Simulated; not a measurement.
Hf$_{2}$CO$_{2}$:
```
CELL_PARAMETERS angstrom
      3.27444     0.00000     0.00000
     -1.63722     2.83575     0.00000
      0.00000     0.00000    36.00000
ATOMIC_POSITIONS crystal
  O  0.33333 0.66667 0.43574
  Hf 0.66667 0.33333 0.46169
  C  0.00000 0.00000 0.50000
  Hf 0.33333 0.66667 0.53831
  O  0.66667 0.33333 0.56426
```
Free-standing layer in the xy plane with vacuum along z and no interaction between images.

Relaxed with PBE.

Q: Tabulate the total density of states from PBE in a plane-wave PAW code.

A: States/eV per cell of 5 atoms, means over 0.25 eV bins, energy of the bin centre from the valence-band maximum.

```
E (eV)  total
------  -----
-7.85    0.00
-7.60    0.00
-7.35    0.00
-7.10    0.00
-6.85    0.00
-6.60    0.00
-6.35    0.05
-6.10    0.80
-5.85    1.08
-5.60    4.22
-5.35    2.92
-5.10    4.06
-4.85    5.03
-4.60    5.78
-4.35    9.51
-4.10    5.87
-3.85    8.67
-3.60    0.00
-3.35    0.00
-3.10    0.44
-2.85    1.76
-2.60    3.45
-2.35    2.11
-2.10    1.87
-1.85    2.18
-1.60    4.07
-1.35    3.50
-1.10    2.72
-0.85    0.89
-0.60    0.47
-0.35    0.35
-0.10    0.19
0.15     0.00
0.40     0.00
0.65     0.00
0.90     0.05
1.15     0.94
1.40     1.18
1.65     1.50
1.90     2.23
2.15     1.45
2.40     0.87
2.65     0.65
2.90     0.88
3.15     1.22
3.40     2.49
3.65     4.53
3.90     5.11
4.15     4.57
4.40     5.57
4.65     4.55
4.90     2.60
5.15     4.93
```

Space group P-3m1 (M2XT2 MXene (fcc sites)-type). The layer was typed in or built on a layer type; whether it exists free-standing was not checked. The cell was relaxed with PBE under the symmetry of its start; its stability against distortions is not shown here. No spin polarisation was allowed. Spin–orbit coupling is left out wherever it is not named.

Potentials: the earlier of the program's two PAW sets.
